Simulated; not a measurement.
Polymorphs of BiAsSe

The calculation used DFT PBE, scalar-relativistic, plane waves, PAW. Settings: cutoff 420 eV, Γ-centred meshes spaced at most about 0.3 Å⁻¹, and about 0.25 Å⁻¹ or finer for metals (2π included), Gaussian smearing. No spin polarisation.

Energies over the elements count from the elements' standard structures at the same level, with no fitted energy shifts.

These are static total energies at zero pressure. The comparison covers the computed candidates alone. Weakly bound directions are ill-defined at this level, which has no dispersion term (P3m1 at 36.7 Å³/atom, P3m1 at 26.7 Å³/atom), and this can change margins and order among such cells. These runs have no spin–orbit coupling, which can matter for Bi. Kohn–Sham gaps at this level usually fall short of measured ones. The missing spin–orbit coupling can work the other way here. The reference forms of As and Se are held partly by dispersion forces, which this level lacks.

Invented guesses were relaxed alike, and ends that match in structure were merged. ΔE counts from the first row. Coordination counts Se atoms around As and Bi (those within 1.25 times the shortest such distance or 1.15 times the sum of covalent radii; a plus sign parts nearer from farther groups; the shortest distance is added where it is long for a bond). The ends were matched against large subsets of the Crystallography Open Database and the Materials Project, so a missing match doesn't prove that a structure is unreported.

| # | reached from | type and space group | atoms | Å³/atom | coordination | ΔE (meV/atom) | gap on mesh (eV) | in databases |
| --- | --- | --- | --- | --- | --- | --- | --- | --- |
| 1 | random cell | P4mm (No. 99) | 3 | 28.0 | Bi 4 from 3.3 Å, As 1 | 0 | 0.00 | no match |
| 2 | random cell | P3m1 (No. 156) | 3 | 36.7 | Bi 3, As 1 | 31 | 0.33 | no match |
| 3 | PdPtAu type (P3m1) | P3m1 (No. 156) | 3 | 26.7 | Bi 3+3 from 3.8 Å, As 3 | 52 | 0.00 | no match |
| 4 | SrCuAs type (P6_3/mmc) | P6_3/mmc (No. 194) | 6 | 24.5 | Bi 6 from 3.3 Å, As 3 | 246 | 0.00 | no match |
| 5 | random cell | P4/mmm (No. 123) | 3 | 32.3 | Bi 4, As 8 from 4.1 Å | 427 | 0.00 | no match |

The lowest: Space group P4mm (No. 99), tetragonal, a = 3.916 Å, c = 5.485 Å. Bi has 4 As at 3.06 Å and 4 Se at 3.28 Å; As has 1 Se at 2.42 Å, 4 Bi at 3.06 Å and 1 Se at 3.07 Å; around Se lie 1 As at 2.42 Å, 1 As at 3.07 Å and 4 Bi at 3.28 Å. Its energy over the elements is +0.07 eV/atom. The separate elements lie lower, so it is unstable against them. An observed structure of this formula, if there is one, may be missing.

```yaml
crystal:
  lattice:
    - [3.91557, 0.00000, 0.00000]
    - [0.00000, 3.91557, 0.00000]
    - [0.00000, 0.00000, 5.48528]
  atoms:
    - { symbol: Bi, position: [0.00000, 0.00000, 0.48062] }
    - { symbol: As, position: [0.50000, 0.50000, 0.24100] }
    - { symbol: Se, position: [0.50000, 0.50000, 0.79988] }
```

The second: Space group P3m1 (No. 156), trigonal, a = 4.692 Å, c = 5.768 Å. Bi has 3 As at 2.89 Å and 3 Se at 3.11 Å; As is surrounded by 1 Se at 2.52 Å, 3 Bi at 2.89 Å and 1 Se at 3.25 Å; Se is surrounded by 1 As at 2.52 Å, 3 Bi at 3.11 Å and 1 As at 3.25 Å. The shortest distance is 2.42 Å (As–Se) in the first and 2.52 Å (As–Se) in the second. Cells relaxed within their symmetry can be saddle points. Some candidate types were left out of the draw beforehand, so a known form may be missing.
